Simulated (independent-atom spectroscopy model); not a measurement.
## X-ray reflectivity of GaN / Si

Simulated: specular X-ray reflectivity by Parratt recursion with Névot-Croce roughness and Henke factors; no beam divergence or background; θ is the grazing angle of incidence, not 2θ. Photon energy 17479.3 eV; layers from the top.

| layer | density (g/cm³) | thickness (nm) | roughness of its top (nm) |
| --- | --- | --- | --- |
| GaN | 5.83 | 5.62 | 0.4 |
| Si | 2.33 | substrate | 0.91 |

```
θ (°)  log₁₀ R
  0.1    -0.05
 0.15    -0.59
  0.2    -1.03
 0.25    -1.53
  0.3    -2.12
 0.35    -2.81
  0.4    -3.27
 0.45    -3.25
  0.5    -3.26
 0.55    -3.40
  0.6    -3.64
 0.65    -3.93
  0.7    -4.21
 0.75    -4.39
  0.8    -4.50
 0.85    -4.61
  0.9    -4.75
 0.95    -4.92
    1    -5.09
 1.05    -5.26
  1.1    -5.41
 1.15    -5.56
  1.2    -5.71
 1.25    -5.86
  1.3    -6.01
 1.35    -6.17
  1.4    -6.32
 1.45    -6.48
  1.5    -6.64
 1.55    -6.80
  1.6    -6.96
 1.65    -7.12
  1.7    -7.28
 1.75    -7.45
  1.8    -7.61
 1.85    -7.78
  1.9    -7.95
 1.95    -8.13
    2    -8.30
 2.05    -8.48
  2.1    -8.66
 2.15    -8.84
```

The reflectivity stays below one half from 0.15° on. Away from its ends the grid shows 1 minimum deeper than 0.02 in log₁₀ R, and log₁₀ R is -8.8 at 2.15°.
